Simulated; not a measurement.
NaNbO3 (cubic perovskite)

```yaml
crystal:
  lattice:
    - [3.94425, 0.00000, 0.00000]
    - [0.00000, 3.94425, 0.00000]
    - [0.00000, 0.00000, 3.94425]
  atoms:
    - { symbol: Na, position: [0.00000, 0.00000, 0.00000] }
    - { symbol: Nb, position: [0.50000, 0.50000, 0.50000] }
    - { symbol: O, position: [0.00000, 0.50000, 0.50000] }
    - { symbol: O, position: [0.50000, 0.50000, 0.00000] }
    - { symbol: O, position: [0.50000, 0.00000, 0.50000] }
```

The relaxed cell is deformed in two ways at once: its volume V is scaled, and at that volume it is stretched along z (the c axis of the conventional cell) so that c/a changes. Fractional atomic positions are held.

The numbers are results of PBEsol (plane waves to 420 eV, PAW, scalar-relativistic), not measurements. k mesh 8×8×8 (Γ-centred), Fermi-Dirac smearing 0.05 eV. Compression counts positive. NaNbO3 is run without spin polarisation. NaNbO3 was relaxed with its symmetry unable to fall. This is a high-temperature form of NaNbO3.

```
P (GPa)               V/V₀ = 0.920  V/V₀ = 0.960  V/V₀ = 1.000  V/V₀ = 1.040  V/V₀ = 1.080
--------------------  ------------  ------------  ------------  ------------  ------------
(c/a)/(c/a)₀ = 0.960          20.1           ___           0.6          -6.4           ___
(c/a)/(c/a)₀ = 0.980          19.6           8.8           0.2          -6.8         -12.5
(c/a)/(c/a)₀ = 1.000          19.4           8.7           0.0          -7.0         -12.6
(c/a)/(c/a)₀ = 1.020          19.6           8.8           0.1          -6.8         -12.5
(c/a)/(c/a)₀ = 1.040          20.1           ___           0.6          -6.5           ___
```

Question: What belongs in the gaps?

Answer: 
- (c/a)/(c/a)₀ = 0.960, V/V₀ = 0.960: 9.3
- (c/a)/(c/a)₀ = 0.960, V/V₀ = 1.080: -12.1
- (c/a)/(c/a)₀ = 1.040, V/V₀ = 0.960: 9.3
- (c/a)/(c/a)₀ = 1.040, V/V₀ = 1.080: -12.1

(A scan under strain: stresses follow from slopes of the energy per volume, elastic moduli from its curvatures.)
